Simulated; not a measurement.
CsCl, first-principles data

CsCl:
Space group Fm-3m (No. 225); a = 6.737 Å, b = 6.737 Å, c = 6.737 Å, α = 90.00°, β = 90.00°, γ = 90.00°

| atom | site | symmetry | x | y | z |
|---|---|---|---|---|---|
| Cs | 4a | m-3m | 0.0000 | 0.0000 | 0.0000 |
| Cl | 4b | m-3m | 0.5000 | 0.5000 | 0.5000 |
(The calculation used a cell of 2 atoms; values per cell refer to that cell.)

Space group Fm-3m (No. 225), rock salt; conventional cell a = b = c = 6.737 Å, α = β = γ = 90.00°.

Method: DFT-LDA with PAW potentials. Structure relaxed to zero pressure with the same functional. Other levels are named where they apply.

Cell and energy:

```
Property                                                       Value
-----------------------------------------------------  -------------
Volume per atom                                             38.22 Å³
Density                                                   3.66 g/cm³
Formation energy from the elements (no fitted shifts)  -2.00 eV/atom
```

Electronic structure:

```
Property                                                                 Value
----------------------------------------  ------------------------------------
Band gap                                                    4.73 eV (indirect)
Valence-band maximum                                                      at X
Conduction-band minimum                                                   at Γ
Smallest direct gap on the standard path                               4.88 eV
Electron effective mass                                    0.37 mₑ (isotropic)
Hole effective mass                       0.56, 8.1, 8.1 mₑ (principal values)
```

Mechanics:

```
Property                                                                      Result
--------------------------------------------  --------------------------------------
Bulk modulus (Birch–Murnaghan fit)                                          19.4 GPa
Pressure derivative B′                                                           5.3
Elastic constants (relaxed ions, GPa)               C11 = 46.6, C12 = 5.8, C44 = 3.2
Mechanical stability                          stable (all eigenvalues of C positive)
Hill bulk and shear moduli                                          19.4 and 7.5 GPa
Young's modulus                                                             19.9 GPa
Poisson's ratio                                                                 0.33
Debye temperature from the elastic constants                                   142 K
```

Dielectric response:

```
Quantity                                                                 Value
--------------------------------------------------------  --------------------
Electronic dielectric constant ε∞ (DFPT)                                  2.64
Static dielectric constant ε0 (ions relaxed, cell fixed)                  5.47
Born charges (a third of the trace)                       Cs +1.26, Cl -1.26 e
```

Phonons:

```
Item                                                                      Result
--------------------------------------------------  ----------------------------
Highest zone-centre frequency (without LO–TO term)                      3.41 THz
Zone-centre stability                                     no imaginary mode at Γ
Dynamical stability on the path                     stable (no imaginary branch)
Zero-point energy                                                  15.9 meV/atom
Vibrational entropy at 300 K                             50.6 J/(K·mol of atoms)
```

The workflow started from a Materials Project entry (that database holds measured and hypothetical structures alike); the Crystallography Open Database files this formula in space group No. 225, but the cells were not matched. It is not the phase usual at ambient conditions (space group No. 221). The LDA relaxation kept the symmetry of its start. The references are the lowest solids computed at this level, not always the standard phases (solids in place of the gases). Spin–orbit coupling is left out wherever it is not named.

Potentials: the later of the program's two PAW sets.
